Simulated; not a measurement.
Notes on Cs₃AlF₆

```xyz
10
Lattice="0.0000 4.6967 4.6967 4.6967 0.0000 4.6967 4.6967 4.6967 0.0000" Properties=species:S:1:pos:R:3 pbc="T T T"
Cs    7.0450    7.0450    7.0450
Cs    2.3483    2.3483    2.3483
Cs    0.0000    0.0000    0.0000
Al    4.6967    4.6967    4.6967
F     6.5124    4.6967    4.6967
F     4.6967    6.5124    4.6967
F     2.8809    4.6967    4.6967
F     4.6967    2.8809    4.6967
F     4.6967    4.6967    6.5124
F     4.6967    4.6967    2.8809
```

Single point with r2SCAN, no spin polarisation. Cutoff 500 eV, PAW datasets, 5×5×5 Γ-centred k mesh, tetrahedron filling.

What does the stress say?

The pressure is -0.9 GPa (compression positive), so with the atoms held at these fractions the cell would first shrink.

Give the Bader charges.

Bader charges in e: Cs +0.92, Al +2.63, F -0.90. In the mean Al gives up most and F takes most.

What is the band gap?

The gap on the k mesh is 7.06 eV; the mesh may miss the band edges, so the true gap of this level can be smaller.

What is the character of the valence top and the conduction bottom?

Within 0.7 eV of the edges, the states project mainly on F p (97 %) below the gap and on Cs s (81 %) above it.

Origin: a database entry at a rescaled volume. 

Timing: the run behind this (10 atoms in its input) needed 2.3 min (wall time) on one thread (processor not recorded). The program was a development build.
